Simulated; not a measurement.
One crystal and one scan (energy against volume) at two levels, PBE (plane waves to 420 eV, PAW, scalar-relativistic) and PBEsol (plane waves to 420 eV, PAW, scalar-relativistic), each from its own relaxed cell, both on a 14×14×14 k-mesh.

The crystal is hypothetical Pd (diamond); the cell is scaled evenly about its relaxed volume V₀.

The energy includes the smearing's −TS. Pd is run without spin polarisation. Pd was placed on the diamond prototype; in this space group it isn't among the measured cells at hand, so it is a hypothetical phase, unless it forms under other conditions; the measured ambient cells at hand have space group No. 225. Pd was relaxed with its symmetry unable to fall. Both scans cover V/V₀ from 0.940 to 1.060.

```json
[
 {"quantity": "Lattice constant a (Å)", "run 1": "5.685", "run 2": "5.809"},
 {"quantity": "Pressure at the smallest volume (GPa)", "run 1": "6.1", "run 2": "4.8"},
 {"quantity": "Energy cost of the largest compression (meV/atom)", "run 1": "25", "run 2": "21"},
 {"quantity": "Energy cost of the largest expansion (meV/atom)", "run 1": "19", "run 2": "16"},
 {"quantity": "Bulk modulus B₀ (third-order Birch-Murnaghan fit) (GPa)", "run 1": "83.6", "run 2": "65.9"},
 {"quantity": "Pressure for 5 % compression (fit) (GPa)", "run 1": "4.9", "run 2": "3.9"}
]
```

**Question.** Which run is which level?

**Answer.** Run 2 is PBE, run 1 is PBEsol. PBE gives the higher value for: lattice constant a. PBE gives the lower value for: pressure at the smallest volume; energy cost of the largest compression; energy cost of the largest expansion; bulk modulus B₀; pressure for 5 % compression. Neither level is exact: the differences show how much the result hangs on the functional.

(Under strain, the slope of the energy per volume gives the stress and its curvature an elastic modulus.)
